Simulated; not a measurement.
A starting guess for Be:

```yaml
crystal:
  lattice:
    - [2.29000, 0.00000, 0.00000]
    - [-1.14500, 1.98320, 0.00000]
    - [0.00000, 0.00000, 3.58843]
  atoms:
    - { symbol: Be, position: [0.33333, 0.66667, 0.75000] }
    - { symbol: Be, position: [0.66667, 0.33333, 0.25000] }
```

### Question
What pressure does plane-wave PAW PBE+D3(BJ) find here?

### Answer
-10.5 GPa.

### Question
Cell and atoms are relaxed under the start's symmetry. What changes?

### Answer
The volume shrinks by 8.8 % and the energy changes by -25 meV/atom; space group P6_3/mmc. Structure at the end of this relaxation, on a 16×16×9 k-mesh:
```yaml
crystal:
  lattice:
    - [2.21755, 0.00000, 0.00000]
    - [-1.10878, 1.92046, 0.00000]
    - [0.00000, 0.00000, 3.49104]
  atoms:
    - { symbol: Be, position: [0.33333, 0.66667, 0.75000] }
    - { symbol: Be, position: [0.66667, 0.33333, 0.25000] }
```

The PBE+D3(BJ) relaxation kept the symmetry of its start. The pairwise dispersion correction was not fitted to metals.

Potentials: the later of the program's two PAW sets.
